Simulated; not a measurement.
Task: Li (9R (Sm type), R-3m) is relaxed with r²SCAN (plane waves, PAW). What lattice parameters of the conventional cell result?

Result: a = 3.095 Å, c = 22.771 Å.

Task: Give the free coordinates with the occupied sites.

Result: In one choice of origin and axes:

```tsv
atom	site	symmetry	x	y	z
Li	6c	3m	0.0000	0.0000	0.2222
Li	3a	-3m	0.0000	0.0000	0.0000
```

The first step of the workflow began from a Materials Project structure, measured or hypothetical; the Crystallography Open Database files this formula in space group No. 166, but the cells were not matched. It is not the phase usual at ambient conditions (space group No. 229). The cell was relaxed with r²SCAN under the symmetry of its start; of distortions, only those at the zone centre were tested. Axis ratios of metals converge slowly with the k-mesh, so a and c are less sure than the volume.

Potentials: the later of the program's two PAW sets.
